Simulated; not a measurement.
# Relaxation: BaMg2

Input:

```yaml
crystal:
  lattice:
    - [3.350424, 5.803102, 0.0]
    - [-3.350424, 5.803102, 0.0]
    - [0.0, 0.0, 10.651193]
  atoms:
    - { symbol: Ba, position: [0.3333, 0.3334, 0.0572] }
    - { symbol: Ba, position: [0.6666, 0.6667, 0.5572] }
    - { symbol: Ba, position: [0.3333, 0.3334, 0.4428] }
    - { symbol: Ba, position: [0.6667, 0.6667, 0.9428] }
    - { symbol: Mg, position: [0.0, 0.0, 0.0] }
    - { symbol: Mg, position: [0.0, 0.0, 0.5] }
    - { symbol: Mg, position: [0.8376, 0.8376, 0.25] }
    - { symbol: Mg, position: [0.1624, 0.6752, 0.75] }
    - { symbol: Mg, position: [0.3248, 0.8376, 0.25] }
    - { symbol: Mg, position: [0.1624, 0.1624, 0.75] }
    - { symbol: Mg, position: [0.8376, 0.3248, 0.25] }
    - { symbol: Mg, position: [0.6752, 0.1624, 0.75] }
  symmetry: { tolerance: 0.0003 }
kpoints:
  mp_grid: { grid: [6, 6, 4], shift: [0, 0, 0] }
magnetization:
  spin_polarized: false
scf:
  occupations: { method: fermi_dirac }
  lower_state_search: "off"
hamiltonian:
  pseudopotentials: { kind: paw }
  xc: pbe
basis:
  ecutwfc: 420
  fft_grid_basis: typed
relax:
  max_steps: 40
  cell: { p_target: 0.0 }
  f_tol: 0.03
output:
  forces: true
  stress: true
  eigenvalues: true
  bader: true
  populations: true
  elf: true
  write_potential: true
  volumetric_format: npy
  dos:
    e_range: [-12, 8]
    de: 0.05
    projected: { site_lists: { Ba: [Ba], Mg: [Mg] } }
checkpoint:
  read: saved_state
```

Launch command:

```bash
dft run input.yaml --threads 2 --pin off --max-ram 3584MiB --backend cpu --events-out ev --progress --plain --runs-dir out
```

Origin of the cell: a database entry, scaled a little.

The smearing width isn't typed, so it takes its default of 0.1 eV.

The saved state is a converged single point of the same cell.

Output (shortened):

```
Warning: the atoms were moved onto the symmetric positions of the space group found under crystal.symmetry.tolerance 3.0e-4 (fractional; no operation is sought that the atoms, as they stand i […]
Pseudopotentials: kind: paw
Pseudopotential: Ba, paw, valence charge 10, recommended cutoff 420 eV (normal), Ba.paw
Pseudopotential: Mg, paw, valence charge 10, recommended cutoff 420 eV (normal), Mg.paw
Functional definition: PBE
  exchange = pbe_x(kappa = kappa, mu = beta*pi^2/3)
  correlation = pbe_c(beta = beta)
Crystal: 12 atoms, lattice volume = 414.179 Å³
Basis set: ecut = 420 eV, 8111 PW (Γ), exchange–correlation on 90×90×144 points (8 copies of the dense FFT grid, shifted against one another)
Bands: 72, of which v1, the nominal top of the filled ones, is band 60 counted from 1 (59 counted from 0)
Symmetry: 24 space group operations
[… 7 lines left out …]
Initial density: read from a saved state, or passed on in memory by an earlier SCF of this step, an earlier step, the calling program or the single point that the run made first
Functional: x = pbe(κ = 0.804, μ = 0.219515), c = pbe(β = 0.066725)
SCF iter   1: F=—  HF=-39189.879844 eV  Δρ=9.40e-4  dr2=1.65e-2
SCF iter   2: F=—  HF=-39189.878066 eV  Δρ=6.43e-4  dr2=7.91e-3
SCF iter   3: F=—  HF=-39189.876516 eV  Δρ=1.05e-4  dr2=9.77e-5
SCF iter   4: F=—  HF=-39189.876710 eV  Δρ=4.28e-5  dr2=1.27e-5
SCF iter   5: F=—  HF=-39189.876712 eV  Δρ=1.14e-5  dr2=9.91e-7
SCF iter   6: F=—  HF=-39189.876712 eV  Δρ=3.23e-6  dr2=1.21e-7
SCF iter   7: F=-39189.876712 eV  HF=-39189.876712 eV  Δρ=8.69e-7  dr2=5.26e-9
relax step   1: F+E_penalty+E_count = -39189.876712 eV  Δ(F+E_penalty+E_count) = +0.000e0 eV  max|allowed force component| = 7.514e-3 eV/Å  Δτ_max = 0.0000 Å  P = -0.407 GPa  Ω = 414.179 Å³ […]
relax step   2: F+E_penalty+E_count = -39189.885544 eV  Δ(F+E_penalty+E_count) = -8.831e-3 eV  max|allowed force component| = 7.878e-3 eV/Å  Δτ_max = 0.0003 Å  P = -0.169 GPa  Ω = 409.388 Å³ […]
relax step   3: F+E_penalty+E_count = -39189.887405 eV  Δ(F+E_penalty+E_count) = -1.862e-3 eV  max|allowed force component| = 8.879e-4 eV/Å  Δτ_max = 0.0023 Å  P = +0.005 GPa  Ω = 406.062 Å³ […]
relax step   4: F+E_penalty+E_count = -39189.887296 eV  Δ(F+E_penalty+E_count) = +1.091e-4 eV  max|allowed force component| = 8.876e-4 eV/Å  Δτ_max = 0.0000 Å  P = +0.005 GPa  Ω = 406.062 Å³  stress off target by 7.81e-3 GPa […]
SCF 4 converged in 5 iterations: F = -39189.887296 eV  dr2 = 2.39e-11
basis re-selected at this cell: Δ(F+E_penalty+E_count) = +1.091e-4 eV, ΔP = +0.000 GPa vs the last step (what re-selecting the basis moved, of the pressure what is left beyond the Pulay corre […]
SCF converged after 5 iterations
Free energy (F): -39189.887296 eV
Harris-Foulkes:  -39189.887296 eV  (|F-HF|=0.00e0)
Internal energy: -39189.549870 eV  (E = F + TS)
E sigma→0 (E₀):  -39189.718583 eV
Entropy (-TS):   -0.337426 eV (-28.119 meV/atom)
Fermi energy:    6.160947 eV
--- Per-component energies (eV) ---
  E_band       = -3122.932151
  E_kinetic    = 1266.829718
  E_local      = -15227.763359  (includes V_loc(G=0)·N_el)
  E_nonlocal   = 995.351467
  E_hartree    = 5522.218923
  E_xc         = -894.600710
  E_vxc        = -829.332432  (∫ρ·V_xc dr)
  E_paw        = -23245.076424  (= ΣΔE_a)
  E_vpaw       = -372.455554  (= ΣTr[D̂ρ^β])
  E_aug_tail   = -0.000031  (compensation charges beyond the density's cutoff)
  E_ewald      = -7606.509455
  E_smearing   = -0.337426  (= −TS)
  Σ components = -39189.887296   (vs F -39189.887296, Δ=0.00e0)
--- Forces (eV/Å), atoms counted from 1 ---
  atom   1  Ba    -0.000000    -0.000000    -0.000644
  atom   2  Ba     0.000000     0.000000    -0.000644
  atom   3  Ba    -0.000000    -0.000000     0.000644
  atom   4  Ba     0.000000     0.000000     0.000644
  atom   5  Mg     0.000000     0.000000     0.000000
  atom   6  Mg     0.000000     0.000000    -0.000000
  atom   7  Mg     0.000000     0.000888     0.000000
  atom   8  Mg    -0.000769     0.000444     0.000000
  atom   9  Mg    -0.000769    -0.000444     0.000000
  atom  10  Mg     0.000000    -0.000888     0.000000
  atom  11  Mg     0.000769    -0.000444     0.000000
  atom  12  Mg     0.000769     0.000444     0.000000
  max |Σ_I F_I| component: 1.43e-17 eV/Å
--- Stress (GPa, compression-positive) ---
        0.007812      -0.000000      -0.000000
       -0.000000       0.007812       0.000000
       -0.000000       0.000000       0.000717
  P = ⅓ Tr σ = 0.0054 GPa (0.054 kbar)
--- Relaxed structure (3 steps of the walk, 3 accepted, 1 SCFs on fresh bases) ---
  F+E_penalty+E_count = -39189.887296 eV   max|allowed force component| = 8.876e-4 eV/Å   (the final SCF, on the basis selected at the relaxed cell)
  cell:  # Å, volume = 406.0620 Å³
    - [3.330966, 5.769402, 0.0]
    - [-3.330966, 5.769402, 0.0]
    - [0.0, 0.0, 10.564801]
  atoms:
    - { symbol: Ba, position: [0.333333, 0.333333, 0.056967] }
    - { symbol: Ba, position: [0.666667, 0.666667, 0.556967] }
    - { symbol: Ba, position: [0.333333, 0.333333, 0.443033] }
    - { symbol: Ba, position: [0.666667, 0.666667, 0.943033] }
    - { symbol: Mg, position: [-2.930e-17, 9.264e-18, 0.0] }
    - { symbol: Mg, position: [-2.930e-17, 9.264e-18, 0.500000] }
    - { symbol: Mg, position: [0.837767, 0.837767, 0.250000] }
    - { symbol: Mg, position: [0.162233, 0.675534, 0.750000] }
    - { symbol: Mg, position: [0.324466, 0.837767, 0.250000] }
    - { symbol: Mg, position: [0.162233, 0.162233, 0.750000] }
    - { symbol: Mg, position: [0.837767, 0.324466, 0.250000] }
    - { symbol: Mg, position: [0.675534, 0.162233, 0.750000] }
--- Löwdin populations: 12 sites ---
  site symbol       q [e]
     0     Ba      9.1819
     1     Ba      9.1819
     2     Ba      9.1819
     3     Ba      9.1819
     4     Mg      9.5119
     5     Mg      9.5119
     6     Mg      9.5541
     7     Mg      9.5541
     8     Mg      9.5541
     9     Mg      9.5541
    10     Mg      9.5541
    11     Mg      9.5541
  spilling = 0.057699 (of n_electrons = 120.000000)
--- Bader charges: 12 sites ---
  site symbol  charge [e]  shift [e]
     0     Ba      0.8101     0.0000
     1     Ba      0.8102     0.0000
     2     Ba      0.8102     0.0000
     3     Ba      0.8101     0.0000
     4     Mg     -0.4144     0.0000
     5     Mg     -0.4144     0.0000
     6     Mg     -0.4020     0.0000
     7     Mg     -0.4020     0.0000
     8     Mg     -0.4020     0.0000
     9     Mg     -0.4020     0.0000
    10     Mg     -0.4020     0.0000
    11     Mg     -0.4020     0.0000
  estimated error of the sums over rays = 4.8e-4 e
```

Before:

Space group P6_3/mmc (No. 194); the run's cell has a = 6.701 Å, b = 6.701 Å, c = 10.651 Å, α = 90.00°, β = 90.00°, γ = 60.00°. Shortest distances: Mg–Mg 3.26 Å.

After:

Space group P6_3/mmc (No. 194); the run's cell has a = 6.662 Å, b = 6.662 Å, c = 10.565 Å, α = 90.00°, β = 90.00°, γ = 60.00°. Shortest distances: Mg–Mg 3.24 Å.

```yaml
Free_energy_lowered_by: 0.9 meV/atom
Volume_change: -1.96 %
Final_pressure: 0.01 GPa
Relaxation_steps_listed: 4
Formation_energy_elements_under_the_same_functional_gases_as_molecules_uncorrected: -0.096 eV/atom
Gap_on_the_mesh: none (metal)
```

Caveats: the relaxation held the start's symmetry, so the end may be a saddle point.

It ran for 96 s on 2 threads of AMD EPYC 9R14 (Zen 4) (shared host), peak memory 1 GiB, from a saved density.
